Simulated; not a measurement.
## Data sheet: ReSiB (DFT)

ReSiB:
```cif
data_B2Re2Si2
_chemical_formula_sum 'Si2 B2 Re2'
_space_group_name_H-M_alt 'P 1'
_space_group_IT_number 1
_cell_length_a 7.09771
_cell_length_b 7.09771
_cell_length_c 3.12052
_cell_angle_alpha 90.000
_cell_angle_beta 90.000
_cell_angle_gamma 155.151
loop_
_space_group_symop_operation_xyz
  'x, y, z'
loop_
_atom_site_label
_atom_site_type_symbol
_atom_site_fract_x
_atom_site_fract_y
_atom_site_fract_z
_atom_site_occupancy
Si1 Si 0.70182 0.29818 0.25000 1
Si2 Si 0.29818 0.70182 0.75000 1
B1 B 0.47944 0.52056 0.75000 1
B2 B 0.52056 0.47944 0.25000 1
Re1 Re 0.11620 0.88380 0.75000 1
Re2 Re 0.88380 0.11620 0.25000 1
```

Space group Cmcm (No. 63); conventional cell a = 3.0542 Å, b = 13.8630 Å, c = 3.1205 Å, α = 90.00°, β = 90.00°, γ = 90.00°.

Method: the unnamed program at the r²SCAN level (PAW). Geometry: relaxed at this level of theory. Other levels are named where they apply.

Cell and energy:

| Property | Result |
|---|---|
| Volume per atom | 11.01 Å³ |
| Density | 11.32 g/cm³ |
| Formation energy from the elements (no fitted shifts) | 0.065 eV/atom |

Electronic structure:

| Quantity | Value |
|---|---|
| Electronic character | metallic (no gap) |
| Density of states at the Fermi level | 0.28 states/eV per atom (mean over ±0.08 eV) |

Mechanics:

| Property | Value |
|---|---|
| Bulk modulus (Birch–Murnaghan fit) | 239 GPa |
| Pressure derivative B′ | 5.1 |

Charges:

| Quantity | Result |
|---|---|
| Bader charges | Si +0.61, B -0.34, Re -0.27 to -0.26 e |

The start of the workflow was typed in or built on a structure type; neither database checked (COD, Materials Project) lists it. Its standing as an ambient phase is unchecked. Symmetry was held in the r²SCAN relaxation; its stability against distortions is not shown here. No spin polarisation was allowed. The references are the lowest solids computed at this level, not always the standard phases. Spin–orbit coupling is left out wherever it is not named.

Potentials: the earlier of the program's two PAW sets. The files were generated under PBE; for other functionals the program regenerates the frozen cores, and for LDA and PBEsol the local potential too.
